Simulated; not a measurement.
### Question
Free-standing sheets of V2O5, P2_1/m layer and Bi2VSe4, MnBi2Te4-type layer are relaxed with plane-wave PAW r²SCAN+D4. Aligned at the vacuum level, what band offsets and what type of junction result?

### Answer
V2O5: VBM -9.16, CBM -7.23 eV; Bi2VSe4: VBM -4.80, CBM -4.22 eV. Valence offset 4.36 eV (Bi2VSe4 higher), conduction offset 3.02 eV (V2O5 lower): type III (broken gap).

Natural alignment of Kohn–Sham levels: no interface dipole, strain or quasiparticle shift.

Spin orders computed, not proven ground states: Bi2VSe4, MnBi2Te4-type layer ferromagnetic. Began spin-polarised and lost the moments: V2O5, P2_1/m layer. All cells were relaxed under the symmetry of their starts (and spin orders); stability against distortions was not tested throughout. No Hubbard U is applied. Spin–orbit coupling is left out wherever it is not named. Constructed layers (a layer type filled with these elements): Bi2VSe4, MnBi2Te4-type layer.

Potentials: the later of the program's two PAW sets.
